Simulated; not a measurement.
NbN (NiAs type, P6_3/mmc) at seven volumes, PBE (plane waves, PAW), shape and atoms relaxed at each. One row is withheld.

| V (Å³/atom) | P (GPa) |
|---|---|
| 9.942 | 35.00 |
| 10.270 | 21.43 |
| 10.598 | ? |
| 10.926 | 0.00 |
| 11.253 | -8.40 |
| 11.581 | -15.55 |
| 11.909 | -21.63 |

Q: Fit the shown pressures and predict the withheld one.

A: P = (3/2)B₀(x^(7/2) − x^(5/2))[1 + (3/4)(B′ − 4)(x − 1)] with x = (V₀/V)^(2/3). Least squares on the six rows gives V₀ = 10.926 Å³/atom, B₀ = 302 GPa, B′ = 4.32. At V = 10.598, x = 1.0205 and P = 9.83 GPa. The run itself gave 9.86 GPa.

The first step of the workflow began from a Materials Project structure, measured or hypothetical; the Crystallography Open Database files this formula in space group No. 194, but the cells were not matched. It is not the phase usual at ambient conditions (space group No. 225). Symmetry was held in the PBE relaxation; its stability against distortions is not shown here. No spin polarisation was allowed.

Potentials: the later of the program's two PAW sets.
